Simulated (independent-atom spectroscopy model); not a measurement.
**X-ray reflectivity of Cr / WS₂ / Pd / Si**

Simulated: specular X-ray reflectivity by Parratt recursion with Névot-Croce roughness and Henke factors; no beam divergence or background; θ is the grazing angle of incidence, not 2θ. Photon energy 17479.3 eV; layers from the top.

```
layer  density (g/cm³)  thickness (nm)  roughness of its top (nm)
   Cr             7.14            16.8                       0.76
  WS₂             6.92            32.1                       0.42
   Pd             11.8              35                       0.67
   Si             2.33       substrate                       0.62
```

```tsv
θ (°)	log₁₀ R
0.06	-0.01
0.07	-0.01
0.08	-0.01
0.09	-0.01
0.1	-0.02
0.11	-0.02
0.12	-0.02
0.13	-0.03
0.14	-0.03
0.15	-0.04
0.16	-0.07
0.17	-0.16
0.18	-0.54
0.19	-0.40
0.2	-2.28
0.21	-0.57
0.22	-1.97
0.23	-0.82
0.24	-1.53
0.25	-2.06
0.26	-1.17
0.27	-2.02
0.28	-1.83
0.29	-1.90
0.3	-1.62
0.31	-2.65
0.32	-2.64
0.33	-1.82
0.34	-1.88
0.35	-2.87
0.36	-2.50
0.37	-2.36
0.38	-2.16
0.39	-3.11
0.4	-2.50
0.41	-3.21
0.42	-2.52
0.43	-3.52
0.44	-2.38
0.45	-3.10
```

The reflectivity stays below one half from 0.18° on. Away from its ends the grid shows 11 minima deeper than 0.02 in log₁₀ R, and log₁₀ R is -3.1 at 0.45°. Above the critical angle this step would barely resolve the fastest fringes.
